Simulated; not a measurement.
SiO2:
Space group P4₃2₁2 (No. 96); a = b = 4.9817 Å, c = 6.9195 Å, α = β = γ = 90.00°

```csv
atom,site,symmetry,x,y,z
Si,4a,..2,0.1978,0.1978,0.0000
O,8b,1,0.3912,0.2617,0.1812
```

Relaxed at zero pressure with r²SCAN in a plane-wave PAW code.

**Question.** The volume is raised by 3 % and shape and atoms relax at that volume. What pressure results, and how do the axes share the change?

**Answer.** -0.4 GPa; a 0.8 %, b 0.8 %, c 1.3 %; the energy rises by 1 meV/atom.

**Question.** The gap sampled on the k-mesh is 6.35 eV before. And after?

**Answer.** 6.29 eV.

**Question.** Give the new structure.

**Answer.** 
Space group P4₃2₁2 (No. 96); a = b = 5.0240 Å, c = 7.0077 Å, α = β = γ = 90.00°

```csv
atom,site,symmetry,x,y,z
Si,4a,..2,0.2028,0.2028,0.0000
O,8b,1,0.4011,0.2597,0.1763
```

The phase is kept; no other phase was compared at this pressure.

Space group P4_32_12. The workflow started from a Materials Project entry (that database holds measured and hypothetical structures alike); the Crystallography Open Database files this formula in space group No. 96, but the cells were not matched. The structure is α-cristobalite; No. 96 is the mirror image of No. 92, in which it is also listed. At ambient conditions it is metastable, and quartz (No. 152 or 154) is the stable phase. The cell was relaxed with r²SCAN under the symmetry of its start; of distortions, only those at the zone centre were tested.

Potentials: the earlier of the program's two PAW sets. The files were generated under PBE; for other functionals the program regenerates the frozen cores, and for LDA and PBEsol the local potential too.
